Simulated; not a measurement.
MgSe (wurtzite)

```xyz
4
Lattice="4.1715 0.0000 0.0000 -2.0857 3.6126 0.0000 0.0000 0.0000 6.7160" Properties=species:S:1:pos:R:3 pbc="T T T"
Mg     2.0857     1.2042     3.3435
Mg     0.0000     2.4084     6.7015
Se     2.0857     1.2042     5.8910
Se     0.0000     2.4084     2.5330
```

The atoms are displaced by Q × the pattern below (from a DFPT mode at Γ, largest move 1; Q in Å), at fixed cell.

```csv
atom,x,y,z
Mg1,0.000,0.000,-0.373
Mg2,0.000,0.000,0.373
Se3,0.000,0.000,-1.000
Se4,0.000,0.000,1.000
```

Computed with LDA (plane waves to 420 eV, PAW, scalar-relativistic). k mesh 9×9×5 (Γ-centred), Fermi-Dirac smearing 0.05 eV. E stands for the smeared free energy. MgSe was relaxed with its symmetry unable to fall. This structure of MgSe comes from the Materials Project and wasn't matched to a measured cell, so whether it has been observed is unchecked; the measured ambient cells at hand have space group No. 225. ΔE is measured from the undisplaced structure.

| Q (Å) | ΔE (eV/cell) |
|---|---|
| -0.280 | 0.621 |
| -0.187 | 0.279 |
| -0.093 | 0.070 |
| 0.000 | 0.000 |
| 0.093 | 0.070 |
| 0.187 | 0.279 |
| 0.280 | 0.621 |

**Question.** Which DFPT wavenumber at Γ belongs to this mode?
A) 163 cm⁻¹
B) 297 cm⁻¹
C) 54 cm⁻¹
D) 269 cm⁻¹

**Answer.** A, 163 cm⁻¹. The curvature of the scan gives 163 cm⁻¹

(For displaced atoms, the force is minus the slope of the energy, and its curvature is a force constant, which sets phonon frequencies.)
